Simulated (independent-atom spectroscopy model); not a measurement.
Model calculation of the refractive index n = 1 − δ + i β from Henke atomic scattering factors, independent atoms; the tables cover 30 eV to 30 keV.

The intended calculation: Cr₂CuO₄, density 5.439 g/cm³, photon energy 9251.7 eV.

Q: This was typed. What does the program do?

```yaml
formula: Cr2CuO4
density: 0.5439   # g/cm3
photon_energy: 9251.7   # eV
```

A: It runs and returns δ = 1.215e-06, β = 8.704e-08. The density was typed ten times too small, and δ and β scale with it. The sound input gives δ = 1.215e-05 and β = 8.704e-07.
